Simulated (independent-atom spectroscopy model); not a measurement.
# X-ray reflectivity of TiSi₂ / Al₂O₃

Calculated: specular X-ray reflectivity by Parratt recursion with Névot-Croce roughness and Henke factors; no beam divergence or background; θ is the grazing angle of incidence, not 2θ. Photon energy 6930.3 eV; layers from the top.

```csv
layer,density (g/cm³),thickness (nm),roughness of its top (nm)
TiSi₂,3.94,38,0.71
Al₂O₃,3.95,substrate,0.43
```

```
θ (°)  log₁₀ R
 0.08    -0.01
 0.11    -0.02
 0.14    -0.03
 0.17    -0.03
  0.2    -0.04
 0.23    -0.06
 0.26    -0.07
 0.29    -0.10
 0.32    -0.21
 0.35    -0.60
 0.38    -1.01
 0.41    -1.18
 0.44    -1.45
 0.47    -1.62
  0.5    -1.72
 0.53    -1.90
 0.56    -2.08
 0.59    -2.14
 0.62    -2.23
 0.65    -2.40
 0.68    -2.52
 0.71    -2.55
 0.74    -2.64
 0.77    -2.79
  0.8    -2.90
 0.83    -2.92
 0.86    -2.98
 0.89    -3.12
 0.92    -3.24
 0.95    -3.25
 0.98    -3.29
 1.01    -3.42
 1.04    -3.55
 1.07    -3.57
  1.1    -3.58
 1.13    -3.68
 1.16    -3.83
 1.19    -3.88
 1.22    -3.87
 1.25    -3.94
```

The reflectivity stays below one half from 0.35° on. Away from its ends the grid shows no minima deeper than 0.02 in log₁₀ R, and log₁₀ R is -3.9 at 1.25°.
